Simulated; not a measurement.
An input:

Input:
```yaml
crystal:
  lattice:
    - [3.2798658663, 0.0, 0.0]
    - [-1.6399329331, 2.8404471612, 0.0]
    - [0.0, 0.0, 5.2943375416]
  atoms:
    - { symbol: Zn, position: [0.6666666667, 0.3333333333, 0.5006511867] }
    - { symbol: Zn, position: [0.3333333333, 0.6666666667, 0.0006511867] }
    - { symbol: O, position: [0.6666666667, 0.3333333333, 0.8796588133] }
    - { symbol: O, position: [0.3333333333, 0.6666666667, 0.3796588133] }
kpoints:
  mp_grid: { grid: [10, 10, 5] }
  band_path:
    path:
      - [[0.0, 0.0, 0.0], [0.5, 0.0, 0.0], [0.3333333333, 0.3333333333, 0.0], [0.0, 0.0, 0.0], [0.0, 0.0, 0.5], [0.5, 0.0, 0.5], [0.3333333333, 0.3333333333, 0.5], [0.0, 0.0, 0.5]]  # Γ-M-K-Γ-A-L-H-A
      - [[0.5, 0.0, 0.5], [0.5, 0.0, 0.0]]  # L-M
      - [[0.3333333333, 0.3333333333, 0.5], [0.3333333333, 0.3333333333, 0.0]]  # H-K
      - [VBM, CBM]
    npoints: 12
basis: { xc_grid: 2 }
hamiltonian:
  xc: pbe
  pseudopotentials: { paw: { folder: ./paw }, kind: paw }
scf:
  n_extra_bands: 8
  convergence: { dr2_threshold: 0.0000000001 }
  occupations: { method: fixed }
checkpoint: { write: static.run }
output:
  forces: true
  stress: true
  eigenvalues: true
  cutoff_correction: 700 eV
  dos:
    e_range: [-15.0, 12.0]
    de: 0.05
    nscf_kmesh: { grid: [15, 15, 8] }
    projected: { site_lists: { cell: [O, Zn] } }
```

Problem. How many symmetry operations and irreducible k-points will the run report?

Solution. 12 operations, 42 of 500 k-points.

Problem. With a cutoff of 420 eV, how many plane waves at Γ?

Solution. 989.

It took very roughly 18 core-seconds on shared server cores.

Space group P6_3mc (wurtzite). The PBE relaxation kept the symmetry of its start.

Potentials: the earlier of the program's two PAW sets.

The program is a plane-wave DFT code.
